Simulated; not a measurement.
Problem. Each is relaxed and computed with an electronic-structure code at the r²SCAN level (PAW). Which is the only metal?
A) B2CO, P-4m2 (B on 2g, C on 1a, O on 1c)
B) ScSnCN, P3m1 (Sc on 1b, Sn on 1c, C on 1b, N on 1c)
C) SiC, 6H polytype
D) CoC, rock salt

Solution. D, CoC, rock salt. CoC: metal; ScSnCN: gap 2.18 eV (direct); SiC: gap 2.38 eV (indirect); B2CO: gap 2.19 eV (indirect). Spin orders computed, not proven ground states: CoC, rock salt ferromagnetic. Typed or built starts, not in the databases checked: CoC, rock salt; ScSnCN, P3m1 (Sc on 1b, Sn on 1c, C on 1b, N on 1c); B2CO, P-4m2 (B on 2g, C on 1a, O on 1c). All cells were relaxed under the symmetry of their starts (and spin orders); stability against distortions was not tested throughout. Named crystals with no word on spin ran without spin polarisation. Scalar-relativistic: spin–orbit coupling is off unless named, which matters more the heavier the elements.

Potentials: the earlier of the program's two PAW sets. The files were generated under PBE; for other functionals the program regenerates the frozen cores, and for LDA and PBEsol the local potential too.
